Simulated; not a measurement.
**ScF₃ and its competing phases**

These are results of DFT PBE, scalar-relativistic, plane waves, PAW, not measurements. All cells share a 420 eV cutoff and Γ-centred k meshes spaced at most about 0.3 Å⁻¹ (2π included). No spin polarisation.

Energies over the elements count from the elements' standard structures at the same level (F₂ as a molecule), with no fitted energy shifts.

All energies are static (0 K, no zero-point motion).

The competitors are the elements and 1 reference phase of this chemical system (from databases or known types: ScF3), relaxed at the same level; other known phases may be missing.

The candidate was reached from: PrO3 type. Only a and b repeat, and vacuum parts the sheet from its images along c.

```
CELL_PARAMETERS angstrom
3.21378 0.00000 0.00000
0.00000 4.06000 0.00000
0.00000 0.00000 28.42438
ATOMIC_POSITIONS crystal
Sc 0.00000 0.00000 0.29904
F 0.00000 0.50000 0.29904
F 0.50000 0.00000 0.25434
F 0.50000 0.00000 0.34374
```

Task: Is it stable, and against what?

Result: Not the lowest form: another structure of the same formula lies lower. Its formation energy is -3.870 eV/atom. The lowest competing phase at this composition is this:

```tsv
phase	space group	source	share of atoms	ΔE_f (eV/atom)
ScF3	Pm-3m (No. 221)	Materials Project	1.0000	-3.968
```

The candidate lies 98 meV/atom above this phase. The rivals are bulk phases, so the margin includes the cost of making a free sheet. Checks: no imaginary mode at Γ (other wave vectors untested).
